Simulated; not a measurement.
**WS, first-principles data**

WS in space group P-6m2 (No. 187; W on 1a, S on 1d), a = 3.1538 Å, b = 3.1538 Å, c = 3.3417 Å, α = 90.00°, β = 90.00°, γ = 120.00°.

Space group P-6m2 (No. 187); conventional cell a = 3.154 Å, b = 3.154 Å, c = 3.342 Å, α = 90.00°, β = 90.00°, γ = 120.00°.

Method: the unnamed program at the r²SCAN level (PAW). Structure relaxed to zero pressure with the same functional. Other levels are named where they apply.

**Cell and energy**

* **Volume per atom**: 14.39 Å³
* **Density**: 12.45 g/cm³
* **Formation energy from the elements (no fitted shifts)**: 157 meV/atom

**Electronic structure**

Electronic character: metallic (no gap)
Density of states at the Fermi level: 0.88 states/eV per atom (mean over ±0.08 eV)
Gap with spin–orbit coupling: none (metallic)

**Magnetism**

- Magnetic order: non-magnetic (starting moments vanished)

**Mechanics**

Bulk modulus (Birch–Murnaghan fit): 228 GPa
Pressure derivative B′: 4.3

**Charges**

- Bader charges: W +1.09, S -1.09 e

The start of the workflow was typed in or built on a structure type; neither database checked (COD, Materials Project) lists it. Whether it is the stable phase at ambient conditions was not checked. The r²SCAN relaxation kept the symmetry of its start; whether a distortion lowers the energy is not shown. The workflow began spin-polarised and lost its moments. Its formation energy is positive at this level, so the cell may be metastable or incomplete. The references are the lowest solids computed at this level, not always the standard phases. Spin–orbit coupling is left out wherever it is not named.

Potentials: the earlier of the program's two PAW sets. The files were generated under PBE; for other functionals the program regenerates the frozen cores, and for LDA and PBEsol the local potential too.
